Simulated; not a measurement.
Total density of states per atom from plane-wave PAW PBE, in 0.25 eV bins, energy from the Fermi level:

```json
[
 {"E (eV)": "-7.85", "states/eV/atom": "0.25"},
 {"E (eV)": "-7.60", "states/eV/atom": "0.23"},
 {"E (eV)": "-7.35", "states/eV/atom": "0.22"},
 {"E (eV)": "-7.10", "states/eV/atom": "0.24"},
 {"E (eV)": "-6.85", "states/eV/atom": "0.24"},
 {"E (eV)": "-6.60", "states/eV/atom": "0.27"},
 {"E (eV)": "-6.35", "states/eV/atom": "0.26"},
 {"E (eV)": "-6.10", "states/eV/atom": "0.25"},
 {"E (eV)": "-5.85", "states/eV/atom": "0.24"},
 {"E (eV)": "-5.60", "states/eV/atom": "0.27"},
 {"E (eV)": "-5.35", "states/eV/atom": "0.28"},
 {"E (eV)": "-5.10", "states/eV/atom": "0.31"},
 {"E (eV)": "-4.85", "states/eV/atom": "0.34"},
 {"E (eV)": "-4.60", "states/eV/atom": "0.40"},
 {"E (eV)": "-4.35", "states/eV/atom": "0.49"},
 {"E (eV)": "-4.10", "states/eV/atom": "0.86"},
 {"E (eV)": "-3.85", "states/eV/atom": "1.00"},
 {"E (eV)": "-3.60", "states/eV/atom": "1.02"},
 {"E (eV)": "-3.35", "states/eV/atom": "0.62"},
 {"E (eV)": "-3.10", "states/eV/atom": "0.52"},
 {"E (eV)": "-2.85", "states/eV/atom": "0.68"},
 {"E (eV)": "-2.60", "states/eV/atom": "0.48"},
 {"E (eV)": "-2.35", "states/eV/atom": "0.60"},
 {"E (eV)": "-2.10", "states/eV/atom": "1.01"},
 {"E (eV)": "-1.85", "states/eV/atom": "1.73"},
 {"E (eV)": "-1.60", "states/eV/atom": "1.75"},
 {"E (eV)": "-1.35", "states/eV/atom": "1.01"},
 {"E (eV)": "-1.10", "states/eV/atom": "0.95"},
 {"E (eV)": "-0.85", "states/eV/atom": "0.80"},
 {"E (eV)": "-0.60", "states/eV/atom": "0.95"},
 {"E (eV)": "-0.35", "states/eV/atom": "0.59"},
 {"E (eV)": "-0.10", "states/eV/atom": "0.40"},
 {"E (eV)": "0.15", "states/eV/atom": "0.30"},
 {"E (eV)": "0.40", "states/eV/atom": "0.24"},
 {"E (eV)": "0.65", "states/eV/atom": "0.19"},
 {"E (eV)": "0.90", "states/eV/atom": "0.16"},
 {"E (eV)": "1.15", "states/eV/atom": "0.11"},
 {"E (eV)": "1.40", "states/eV/atom": "0.11"},
 {"E (eV)": "1.65", "states/eV/atom": "0.26"},
 {"E (eV)": "1.90", "states/eV/atom": "0.40"},
 {"E (eV)": "2.15", "states/eV/atom": "0.57"},
 {"E (eV)": "2.40", "states/eV/atom": "0.77"},
 {"E (eV)": "2.65", "states/eV/atom": "0.52"},
 {"E (eV)": "2.90", "states/eV/atom": "0.25"},
 {"E (eV)": "3.15", "states/eV/atom": "0.16"},
 {"E (eV)": "3.40", "states/eV/atom": "0.19"},
 {"E (eV)": "3.65", "states/eV/atom": "0.81"},
 {"E (eV)": "3.90", "states/eV/atom": "0.83"},
 {"E (eV)": "4.15", "states/eV/atom": "0.54"},
 {"E (eV)": "4.40", "states/eV/atom": "0.49"},
 {"E (eV)": "4.65", "states/eV/atom": "0.39"}
]
```

Task: Which of these materials gives this?
(A) CoSi2, fluorite or antifluorite type
(B) NiO, nearly rock salt
(C) KCl, rock salt
(D) TiO2, rutile

Result: A, CoSi2, fluorite or antifluorite type. Within 0.5 eV of the Fermi level: Co 3d 45 %, Si 3p 42 %, outside the projected shells 8 %. Projections are on Löwdin-orthogonalised atomic valence shells; empty p or d shells of many metals are not among them.

Space group Fm-3m (fluorite or antifluorite type). Symmetry was held in the PBE relaxation. The run is not spin-polarised.

Potentials: the later of the program's two PAW sets.
